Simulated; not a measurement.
Starting cell, Mg2Sn (antifluorite type, space group Fm-3m):

```xyz
3
Lattice="0.0000 3.4080 3.4080 3.4080 0.0000 3.4080 3.4080 3.4080 0.0000" Properties=species:S:1:pos:R:3 pbc="T T T"
Sn     0.0000     0.0000     0.0000
Mg     1.7040     1.7040     1.7040
Mg     5.1120     5.1120     5.1120
```

Scan: atom 1 (Sn, nearest neighbour Mg at 2.951 Å; its periodic images, 4.8 Å or more away, move with it) is displaced along Cartesian z, direction (0.000, 0.000, 1.000) in Cartesian axes, by s. The other atoms stay.

Method: PBE (plane waves to 420 eV, PAW, scalar-relativistic). k mesh 10×10×10 (Γ-centred), Fermi-Dirac smearing 0.05 eV. Energies are smeared free energies. With partly filled bands, energies and forces of such displacements shift with the k mesh and the smearing. At this level the bands of Mg2Sn touch or barely overlap; measurements give the solid a gap. Mg2Sn was relaxed with its symmetry unable to fall. The PAW data are the program's earlier set. The zero of ΔE is the undisplaced structure.

The scan covers s from -0.300 to 0.300 Å in 11 points.

Task: Is this a single well or a double well?

Result: A single well with its minimum at or next to zero displacement.

Task: Is the energy the same for equal positive and negative displacements?

Result: Even: the same for both signs. With its periodic images moving along, the atom's site symmetry in this cell is m-3m.

Task: What is the force constant k = d²E/ds² of this move at s = 0?

Result: 4.24 eV/Å².

(A displaced cell: forces are minus the slopes of the energy, force constants its curvatures, and phonons follow from these.)
